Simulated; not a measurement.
Here is the system:

Starting cell, CaGaGeH (space group P3m1):

```
CELL_PARAMETERS angstrom
      4.10178     0.00000     0.00000
     -2.05089     3.55225     0.00000
      0.00000     0.00000     4.65464
ATOMIC_POSITIONS crystal
  Ca 0.33333 0.66667 0.99699
  Ga 0.00000 0.00000 0.56266
  Ge 0.66667 0.33333 0.42358
  H  0.00000 0.00000 0.93557
```

In this cell atom 3 (Ge, nearest neighbour Ga at 2.455 Å; its periodic images, 4.1 Å or more away, move with it) is moved by u·(1.000, 0.000, 0.000) + v·(0.000, 1.000, 0.000); the rest is frozen.

Calculation: PBEsol (plane waves to 420 eV, PAW, scalar-relativistic). k mesh 8×8×6 (Γ-centred), Fermi-Dirac smearing 0.05 eV. Energies are smeared free energies. As the smearing reaches across the gap at some points, energies and forces of such displacements shift with the k mesh and the smearing. CaGaGeH was relaxed with its symmetry unable to fall. ΔE is measured from the undisplaced structure. Axes are in Å.

The scan covers u from -0.370 to 0.370 Å in 5 points and v from -0.370 to 0.370 Å in 5 points.

Is the undisplaced position a minimum, a maximum or a saddle of this map?

A minimum.

What are the two principal curvatures of the energy at the centre?

9.7 eV/Å², isotropic.

(For displaced atoms, the force is minus the slope of the energy, and its curvature is a force constant, which sets phonon frequencies.)
